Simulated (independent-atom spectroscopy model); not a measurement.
**CeCr₂Si₂C: microprobe k-ratios**

Material: CeCr₂Si₂C, density 6.088 g/cm³ (from a cell in the Crystallography Open Database). k-ratios are calculated against notional pure-element standards by Monte Carlo with 8000 tracks; absorption is included, secondary fluorescence is not, and H to Be give no line. Absorption of lines under 1 keV comes from tables that are poor there, so their k-ratios are uncertain by tens of per cent; lines near an edge of the matrix are ill-defined too.

Beam 15 keV at normal incidence, take-off angle 40°.

```tsv
line	mass share (%)	k-ratio	k / mass fraction	escaping fraction	mean depth (nm)
Ce Lα	44.9	0.391	0.87	0.95	230
Cr Kα	33.3	0.340	1.02	0.97	230
Si Kα	18.0	0.132	0.73	0.58	290
C Kα	3.8	0.0144	0.37	0.13	320
```

Run: 0.64 s of CPU time on 1 thread of Intel(R) Xeon(R) Processor @ 2.60GHz (shared host), peak memory 0.87 GiB. The time includes the standards where they had not yet been cached.
